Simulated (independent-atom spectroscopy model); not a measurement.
## FePH₂O₅: X-ray fluorescence

Material: FePH₂O₅, density 3.059 g/cm³ (from a DFT-relaxed cell). Calculated with the Sherman equation for a thick sample under monochromatic light: primary fluorescence only, ideal detector. Only a fixed set of main lines is modelled (Kα, Kβ; from Sc Lℓ, Lη, Lα, Lβ1-4,6,15, Lγ1-3; from Gd Mα and Mβ, which are rough), and Siegbahn partners within 80 eV are merged at their weighted mean. Lines under 1 keV or 0.3 % are left out.

Input settings:

```yaml
task: "xrf"
elements: ["Fe", "P", "H", "O"]
counts: [1, 1, 2, 5]
density: 3.059   # g/cm^3
photon_energy: 20.216   # keV
incidence_angle: 60   # deg
take_off_angle: 40   # deg
```

Conditions: 20.216 keV photons, incidence 60°, take-off 40° from the surface.

```
energy (keV)  assignment  relative intensity  depth (μm)
       6.400    Fe Kα1,2               100.0          31
       7.058    Fe Kβ1,3                17.1          40
```

The depth is the 1/e sampling depth of each line in this geometry.

No peak is listed for P, H, O: its lines are not excited, lie outside the range or fall under the cut.
